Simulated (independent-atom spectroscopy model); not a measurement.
Calculated for a thin film: kinematic factor at the mean atomic weight, Rutherford cross section in the laboratory frame with L'Ecuyer screening, area = atoms × cross section. Energy loss, isotope splitting and nuclear resonances are left out, resolution is ideal, and atoms about as light as the ion give no peak. Conditions: 0.2 MeV ¹H ions, scattering angle 170°.

Task: Which composition gives this spectrum?

| energy (keV) | relative intensity |
| --- | --- |
| 186.8 | 7.7 |
| 193.5 | 100.0 |
| 195.1 | 82.1 |

In this model the signal per atom, relative to the largest, is 0.188 for the peak at 186.8, 0.609 for the peak at 193.5, 1.00 for the peak at 195.1.

A. DyNiSb₂
B. Dy₂NiSb₄
C. Dy₅Ni₂Sb
D. Dy₂Ni₂Sb₅

Result: B. Assignments: 186.8 Ni, 193.5 Sb, 195.1 Dy. Intensity over signal per atom gives Ni 7.7/0.188 ≈ 41, Sb 100.0/0.609 ≈ 160, Dy 82.1/1.00 ≈ 82, in the ratio 1 : 4 : 2.
